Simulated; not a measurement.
ZnInGaO$_{4}$ in space group R3m (No. 160; Pearson symbol hR7), an ordered model with Zn and Ga in separate layers (in the real crystal they mix on one site), at seven volumes, PBE in a plane-wave PAW code, shape and atoms relaxed at each. One row is withheld.

```tsv
V (Å³/atom)	P (GPa)	gap on the k-mesh (eV)
11.038	?	?
11.402	11.00	1.36
11.765	5.04	1.23
12.129	0.00	1.11
12.493	-4.27	1.00
12.857	-7.88	0.90
13.221	-10.92	0.80
```

Problem. Fit the shown pressures and predict the withheld one.

Solution. P = (3/2)B₀(x^(7/2) − x^(5/2))[1 + (3/4)(B′ − 4)(x − 1)] with x = (V₀/V)^(2/3). Least squares on the six rows gives V₀ = 12.129 Å³/atom, B₀ = 154 GPa, B′ = 4.61. At V = 11.038, x = 1.0649 and P = 18.05 GPa. The run itself gave 18.04 GPa.

Problem. Do the same for the gap.

Solution. A parabola in y = ln(V/V₀) gives E_g = 1.11 + (-3.8)y + (3)y² eV; at y = -0.0943 that is 1.50 eV. The run gave 1.49 eV.

Symmetry was held in the PBE relaxation. Scalar-relativistic: spin–orbit coupling is off unless named, which matters more the heavier the elements.

Potentials: the earlier of the program's two PAW sets.
